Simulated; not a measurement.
Method: DFT PBE, scalar-relativistic, plane waves, PAW, and for the lanthanide a 4f-in-core norm-conserving potential. The final run on the 4-atom cell used 660 eV, a Γ-centred 8×8×8 mesh, 0.10 eV smearing and no spin polarisation.

Formation energies are uncorrected and count from the elements' standard states at the same level.

Question: Give a relaxed trial structure of a cubic metal that holds Pr and 1 more element, with a formation energy near −0.28 eV/atom and a density near 7.03 g/cm³, in a cell of 4 atoms. Its symmetry should be Pm-3m (No. 221).

Answer: Pr3In, space group Pm-3m (No. 221). Pr has 4 In at 3.55 Å and 8 Pr at 3.55 Å; around In lie 12 Pr at 3.55 Å.

```cif
data_structure
_symmetry_space_group_name_H-M 'Pm-3m'
_symmetry_Int_Tables_number 221
_cell_length_a 5.0262
_cell_length_b 5.0262
_cell_length_c 5.0262
_cell_angle_alpha 90.000
_cell_angle_beta 90.000
_cell_angle_gamma 90.000
_cell_volume 126.97
loop_
_atom_site_label
_atom_site_type_symbol
_atom_site_symmetry_multiplicity
_atom_site_Wyckoff_symbol
_atom_site_fract_x
_atom_site_fract_y
_atom_site_fract_z
_atom_site_occupancy
Pr1 Pr 3 d 0.50000 0.00000 0.00000 1
In1 In 1 b 0.50000 0.50000 0.50000 1
```

The volume per atom is 31.74 Å³ and the density is 7.03 g/cm³. The energy over the elements is −0.28 eV/atom and the gap on the 8×8×8 mesh of the 4-atom cell is 0 eV (a metal).

The cell was reached from a generator's guess, though it ends in a space group that the part of the Crystallography Open Database at hand lists for this formula. The answer needn't be unique; the calculation gave this one.

A later test with randomly moved atoms came back to the same energy, though modes that don't fit the test's cell weren't probed.

The lanthanide is trivalent by construction, without f bands, f moments or other valences. The reference runs of the other elements, and any phases without the lanthanide, used 420 eV, which shifts energies against them by under 10 meV/atom. The lanthanide's reference is the lowest of its hcp, dhcp and fcc cells.

Of two of the runs behind this (PBE cell relaxation; inputs of 4 to 8 atoms), the shorter took 41 s of wall time and the longer 46 s, on one thread of Arm Neoverse V2. Launch command: `dft run input.yaml --threads 1 --pin off --max-ram 2816MiB --backend cpu --events-out ev --progress --plain --runs-dir out`. The hosts were shared, so the times are rough. The program was a development build.
